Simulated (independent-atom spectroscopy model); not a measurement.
X-ray reflectivity of InSb / InP

Simulated: specular X-ray reflectivity by Parratt recursion with Névot-Croce roughness and Henke factors; no beam divergence or background; θ is the grazing angle of incidence, not 2θ. Photon energy 8047.8 eV; layers from the top.

| layer | density (g/cm³) | thickness (nm) | roughness of its top (nm) |
| --- | --- | --- | --- |
| InSb | 5.42 | 19.5 | 0.79 |
| InP | 4.81 | substrate | 0.22 |

(θ (°), log₁₀ R): (0.100, -0.03), (0.150, -0.05), (0.200, -0.08), (0.250, -0.13), (0.300, -0.30), (0.350, -0.88), (0.400, -1.40), (0.450, -1.62), (0.500, -1.91), (0.550, -2.24), (0.600, -2.39), (0.650, -2.51), (0.700, -2.75), (0.750, -3.02), (0.800, -3.11), (0.850, -3.17), (0.900, -3.37), (0.950, -3.65), (1.000, -3.76), (1.050, -3.77), (1.100, -3.91), (1.150, -4.21), (1.200, -4.41), (1.250, -4.36), (1.300, -4.42), (1.350, -4.70), (1.400, -5.06), (1.450, -5.00), (1.500, -4.93), (1.550, -5.13), (1.600, -5.62), (1.650, -5.77), (1.700, -5.50), (1.750, -5.55), (1.800, -6.00), (1.850, -6.78), (1.900, -6.19), (1.950, -6.01), (2.000, -6.27), (2.050, -7.28)

The reflectivity stays below one half from 0.3° on. Away from its ends the grid shows 4 minima deeper than 0.02 in log₁₀ R, and log₁₀ R is -7.3 at 2.05°.
